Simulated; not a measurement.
Problem. CoBr$_{2}$ (CdI2 type, space group No. 164) is relaxed with DFT-r²SCAN+D4 with PAW potentials. What lattice parameters of the conventional cell result?

Solution. a = 3.729 Å, c = 6.165 Å.

Problem. Give the free coordinates with the occupied sites.

Solution. In one choice of origin and axes:

```
atom  site  symmetry       x       y       z
----  ----  --------  ------  ------  ------
Co      1a      -3m.  0.0000  0.0000  0.0000
Br      2d       3m.  0.3333  0.6667  0.2311
```

Problem. Is it a metal or does it have a gap at this level?

Solution. A gap of 1.49 eV, indirect.

Space group P-3m1 (CdI2 type). The workflow started from a Materials Project entry (that database holds measured and hypothetical structures alike); the Crystallography Open Database files this formula in space group No. 164, but the cells were not matched. Whether it is the stable phase at ambient conditions was not checked. The r²SCAN+D4 relaxation kept the symmetry of its start; its stability against distortions is not shown here. Spin order of the final state: ferromagnetic, chosen from 3 collinear starts compared on coarse meshes (ties went to the first, and starts can fall back to one state), not a proven ground state. Other orbital occupations within this spin state were not tried. No Hubbard U is applied. Spin–orbit coupling is left out wherever it is not named.

Potentials: the later of the program's two PAW sets.
